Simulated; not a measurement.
Values for one crystal, relaxed and computed with DFT-PBEsol with PAW potentials; other levels are named.

Volume per atom: 10.66 Å³
Electronic character: metallic (no gap)
Zone-centre stability: no imaginary mode at Γ
Bulk modulus (Birch–Murnaghan fit): 185 GPa
Highest zone-centre frequency: 28.53 THz
Density of states at the Fermi level: 0.03 states/eV per atom (mean over ±0.08 eV)
Formation energy from the elements (no fitted shifts): -0.40 eV/atom

Task: Pick the material that matches.
A) Ti2AlC, P6_3/mmc (Ti on 4f, Al on 2d, C on 2a)
B) Si2W, MoSi2 or CaC2 type
C) V3Si, A15 (Cr3Si type)
D) AlSiCN, R3m (Al on 3a, N on 3a, Si on 3a, C on 3a)

Result: D, AlSiCN, R3m (Al on 3a, N on 3a, Si on 3a, C on 3a)

The start of the workflow was typed in or built on a structure type; neither database checked (COD, Materials Project) lists it. Whether it is the stable phase at ambient conditions was not checked. The cell was relaxed with PBEsol under the symmetry of its start. A small band overlap can be real or an error of a semilocal functional. As this level gives no gap, phonon frequencies hold no LO–TO term and depend on the k-mesh and smearing (Fermi–Dirac, 0.1 eV here). The references are the lowest solids computed at this level, not always the standard phases (solids in place of the gases).

Potentials: the later of the program's two PAW sets.
